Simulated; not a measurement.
Al$_{3}$GaN$_{4}$:
```
CELL_PARAMETERS angstrom
      4.40699     0.00000     0.00000
      0.00000     4.40699     0.00000
      0.00000     0.00000     4.40699
ATOMIC_POSITIONS crystal
  Al 0.50000 0.50000 0.00000
  Al 0.00000 0.50000 0.50000
  Al 0.50000 0.00000 0.50000
  Ga 0.00000 0.00000 0.00000
  N  0.74471 0.74471 0.25529
  N  0.74471 0.25529 0.74471
  N  0.25529 0.25529 0.25529
  N  0.25529 0.74471 0.74471
```

x, y and z are the axes in which the lattice vectors are written.

Give the high-frequency dielectric tensor and the Born effective charge tensors of the independent atoms from DFPT, the unnamed program at the PBEsol level (PAW).


ε∞:
```
4.93  0.00  0.00
0.00  4.93  0.00
0.00  0.00  4.93
```
Z* of atom 1 (Al), rows: field, columns: displacement, in e:
```
2.64  0.00  0.00
0.00  2.64  0.00
0.00  0.00  2.43
```
Z* of atom 4 (Ga), rows: field, columns: displacement, in e:
```
2.53  0.00  0.00
0.00  2.53  0.00
0.00  0.00  2.53
```
Z* of atom 5 (N), rows: field, columns: displacement, in e:
```
-2.56  -0.06   0.06
-0.06  -2.56   0.06
 0.06   0.06  -2.56
```


Space group P-43m. The workflow started from a Materials Project entry (that database holds measured and hypothetical structures alike); the Crystallography Open Database copy checked does not list it. With Al and Ga taken as one species the cell has the higher symmetry F-43m, so it may be an ordered model of a mixed-site phase. Its standing as an ambient phase is unchecked. The PBEsol relaxation kept the symmetry of its start; of distortions, only those at the zone centre were tested. Spin–orbit coupling is left out wherever it is not named.

Potentials: the later of the program's two PAW sets.
